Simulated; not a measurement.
With PBE in a plane-wave PAW code, CoGe in the monoclinic phase (C2/m; Pearson symbol mS16) relaxes to a = 11.738 Å, b = 3.755 Å, c = 4.927 Å, β = 99.4°. Against the elements it lies at -0.20 eV/atom, with no fitted shifts.

Electronic character: metallic (no gap).

The first step of the workflow began from a Materials Project structure, measured or hypothetical; the Crystallography Open Database copy checked does not list it. Its standing as an ambient phase is unchecked. The PBE relaxation kept the symmetry of its start; its stability against distortions is not shown here. The run is not spin-polarised. The references are the lowest solids computed at this level, not always the standard phases. Spin–orbit coupling is left out wherever it is not named.

Potentials: the later of the program's two PAW sets.
